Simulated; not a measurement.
An input:

Input:
```yaml
crystal:
  lattice:
    - [2.8876456265, 0.0, 0.0]
    - [-1.4438228133, 2.5007744697, 0.0]
    - [0.0, 0.0, 13.4546365601]
  atoms:
    - { symbol: Al, position: [0.6666666667, 0.3333333333, 0.25] }
    - { symbol: Al, position: [0.3333333333, 0.6666666667, 0.75] }
    - { symbol: Ru, position: [0.3333333333, 0.6666666667, 0.4042074442] }
    - { symbol: Ru, position: [0.6666666667, 0.3333333333, 0.5957925558] }
    - { symbol: Ru, position: [0.6666666667, 0.3333333333, 0.9042074442] }
    - { symbol: Ru, position: [0.3333333333, 0.6666666667, 0.0957925558] }
    - { symbol: C, position: [0.0, 0.0, 0.5] }
    - { symbol: C, position: [0.0, 0.0, 0.0] }
kpoints:
  mp_grid: { grid: [16, 16, 3] }
basis: { xc_grid: 2 }
hamiltonian:
  xc: pbe
  pseudopotentials: { kind: paw }
scf:
  occupations: { method: gaussian, width: 0.05 }
relax:
  f_tol: 0.01
  max_steps: 60
  cell: { stress_tol: 0.015 }
output: { eigenvalues: true }
```

Task: How many symmetry operations and irreducible k-points will the run report?

Result: 24 operations, 60 of 768 k-points.

Task: With a cutoff of 420 eV, how many plane waves at Γ?

Result: 1893.

It took about 90 core-seconds (a rough figure) on shared server cores.

Space group P6_3/mmc. The start of the workflow was typed in or built on a structure type; neither database checked (COD, Materials Project) lists it. Whether it is the stable phase at ambient conditions was not checked. The cell was relaxed with PBE under the symmetry of its start; whether a distortion lowers the energy is not shown. The run is not spin-polarised.

Potentials: the later of the program's two PAW sets.

The program is a plane-wave DFT code.
